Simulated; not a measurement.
The relaxed structure here is a generated cell of Hf: the first start was made by placing the elements on the sites of a structure type, and the end was not matched to a known phase here, so it may be hypothetical. Known forms of Hf include space group No. 194.

One stationary structure of Hf. Space group Fm-3m (No. 225), fcc (Cu type). These are PBEsol (plane waves to 420 eV, PAW, scalar-relativistic) values and carry that method's errors.

Space group Fm-3m (No. 225); a = 4.4190 Å, b = 4.4190 Å, c = 4.4190 Å, α = 90.00°, β = 90.00°, γ = 90.00°

```
atom  site  symmetry       x       y       z
----  ----  --------  ------  ------  ------
Hf      4a      m-3m  0.0000  0.0000  0.0000
```
(The calculation used a cell of 1 atom; values per cell refer to that cell.)

Volume per atom: 21.57 Å³
Band gap: no gap (metallic)
Density of states at the Fermi level: about 1.4 states/eV/atom (0.05 eV Fermi–Dirac broadening, 18×18×18 k-mesh)
Shortest distances: Hf–Hf 3.12 Å
k-mesh: 18×18×18

Band energies at high-symmetry points (eV from the Fermi level; labels of this space group; no spin-orbit coupling), from −5 eV up to 4.0 eV:

```tsv
point	energies
Γ	1.38 1.38 1.38
X	-3.43 -2.28 2.73
U	-2.36 -1.50 0.92
K	-2.36 -1.50 0.92
L	-3.76 0.72 1.14 1.14
W	-1.89 -0.41 -0.41 2.55
```

No spin polarisation in the result.

The run could not lose the symmetry of its start, so the end can be a saddle point.
